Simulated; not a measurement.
WAs4Si2:
```
CELL_PARAMETERS angstrom
      3.62344     0.00000     0.00000
     -1.81172     3.13799     0.00000
      0.00000     0.00000    46.00000
ATOMIC_POSITIONS crystal
  As 0.33333 0.66667 0.39219
  Si 0.66667 0.33333 0.41634
  As 0.66667 0.33333 0.46758
  W  0.00000 0.00000 0.50000
  As 0.66667 0.33333 0.53242
  Si 0.66667 0.33333 0.58366
  As 0.33333 0.66667 0.60781
```
Free-standing layer in the xy plane with vacuum along z and no interaction between images.

Relaxed with PBE. Special points in fractions of this cell's reciprocal vectors: Γ (0.000, 0.000, 0.000); M (0.500, 0.000, 0.000); K (0.333, 0.333, 0.000).

Question: List the band energies nearest the valence-band maximum at these points for plane-wave PAW PBE with spin–orbit coupling.

Answer: In eV from the valence-band maximum; about four levels below and three above (degenerate sets whole), none deeper than 8.9 eV; points with the same levels are listed once.

```csv
k,below,above
Γ,-1.02 -1.02 -0.50 -0.50,1.87 1.87 1.88 1.88
M,-1.36 -1.36 -1.10 -1.10,0.88 0.88 1.00 1.00
K,-2.23 -2.23 -0.51 0.00,0.20 0.23 0.58
```

Space group P-6m2 (MA2Z4 (prismatic core, outer Z over the empty site)-type). The layer was typed in or built on a layer type; whether it exists free-standing was not checked. Symmetry was held in the PBE relaxation; its stability against distortions is not shown here. The run is not spin-polarised.

Potentials: the later of the program's two PAW sets.
